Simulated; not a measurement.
Si₃N₄ (P31c), relaxed with r²SCAN (plane waves, PAW): a = b = 7.752 Å, c = 5.619 Å, α = β = 90.00°, γ = 120.00°.

```
Quantity              Result
--------------------  ------
gap (eV)                5.34
ΔH_f (eV/atom)         -1.27
B₀ by P(V) fit (GPa)     239
K_Hill (GPa)             240
G_Hill (GPa)             145
Θ_D (K)                 1020
```

The same phase is relaxed and computed with PBEsol in the same code. What are the cell and these values now?

a = b = 7.771 Å, c = 5.633 Å, α = β = 90.00°, γ = 120.00°.

- gap (eV): 4.55
- ΔH_f (eV/atom): -1.21
- B₀ by P(V) fit (GPa): 226
- K_Hill (GPa): 228
- G_Hill (GPa): 130
- Θ_D (K): 969

This is α-Si3N4, P31c (Pearson symbol hP28), one of the two common forms at ambient pressure beside β-Si3N4. All cells were relaxed under the symmetry of their starts (and spin orders); stability against distortions was not tested throughout.

Potentials: the earlier of the program's two PAW sets. The files were generated under PBE; for other functionals the program regenerates the frozen cores, and for LDA and PBEsol the local potential too.

The program is a plane-wave DFT code.

Formation energies count from the lowest solids of the elements computed at the same level, not from gases.
